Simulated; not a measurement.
## AlB2-type PaRu2

The computed numbers are results of PBEsol, scalar-relativistic (collinear spin) in a plane-wave PAW code at 420 eV, Γ-centred 8×8×10 mesh, 0.05 eV Gaussian smearing; PAW files: the program's generated set soft_2.

```xyz
3
Lattice="4.3093 0.0000 0.0000 -2.1546 3.7319 0.0000 0.0000 0.0000 3.4053" Properties=species:S:1:pos:R:3 pbc="T T T"
Pa    0.0000    0.0000    0.0000
Ru    0.0000    2.4880    1.7026
Ru    2.1546    1.2440    1.7026
```

The start was a prototype's sites filled with these elements, not a measured cell.

Magnetic state: non-magnetic, site spin moments none.

The cell has space group P6/mmm (read at 0.01 Å). In it the stress is -0.09, -0.09, -0.06, 0.00, 0.00, 0.00 GPa and the largest force component 0.000 eV/Å. Each change below starts from this cell, without further relaxation. Stress is in GPa, positive in compression, in the order xx, yy, zz, yz, xz, xy; energies are counted from the cell above and are free energies with the smearing's entropy, which match forces and stress in a metal.

**Question.** What happens when atom 2 (Ru) is moved by 0.05 Å along x?

**Answer.** The energy changes by 13.5 meV per cell, and the force on it along the shift is -0.524 eV/Å (−F/u = 10.47 eV/Å²). Stress: -0.10, 0.16, 0.22, 0.00, 0.00, -0.89.
```tsv
atom	Fx (eV/Å)	Fy	Fz
Pa1	0.072	0.007	0.000
Ru2	-0.524	-0.026	0.000
Ru3	0.452	0.019	0.000
```
In a harmonic crystal the energy would rise by −½F·u = ½ × 10.47 × 0.05² eV = 13.1 meV, which matches.

**Question.** What stress follows from an engineering strain of -1 % in zz, atoms carried along?

**Answer.** 1.24, 1.24, 1.55, 0.00, 0.00, 0.00 GPa; the energy changes by 2.5 meV per cell.
The change of the stress over the strain gives a clamped-atom stiffness of about 161 GPa for this component, a secant value that lies under the elastic constant in tension and over it in compression, by several per cent for each per cent of strain.
In a harmonic crystal the energy would rise by V(½Cε² − σ₀ε), with σ₀ the stress of the unstrained cell, = 2.6 meV, which matches.

No spin–orbit coupling, a notable omission for heavy elements. The run wasn't fully tested for a lower electronic state. The starting moments died out; a magnetic state reached from other starts isn't excluded.

Run times: 3 timed runs behind this (inputs of 3 atoms) took 4.8 to 12 s of wall time each, on 4 threads (processor not recorded). The program was a development build.
